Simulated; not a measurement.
According to PBEsol (plane waves, PAW), B₄C in the monoclinic phase (Cm; Pearson symbol mS30) relaxes to a = 8.743 Å, b = 5.580 Å, c = 5.028 Å, β = 118.7°. Its formation energy from the elements is -0.10 eV/atom, with no fitted shifts.

The Kohn–Sham gap is 2.82 eV (indirect). HSE06 on the same cell gives 3.75 eV. The electron mass is 0.33, 1.7, 4.0 mₑ (principal values). The hole mass is 0.36, 0.64, 1.3 mₑ (principal values).

An equation-of-state fit gives a bulk modulus of 243 GPa. The elastic constants imply a Debye temperature near 1490 K. Born charges are B -0.20 to +2.47, C -1.86 to -0.67 e. The phonon dispersion is stable (no imaginary branch). Without the LO–TO term the highest mode at Γ lies at 1591 cm^-1.

The workflow started from a Materials Project entry (that database holds measured and hypothetical structures alike); the Crystallography Open Database copy checked does not list it. Whether it is the stable phase at ambient conditions was not checked. The PBEsol relaxation kept the symmetry of its start. The references are the lowest solids computed at this level, not always the standard phases.

Potentials: the later of the program's two PAW sets.
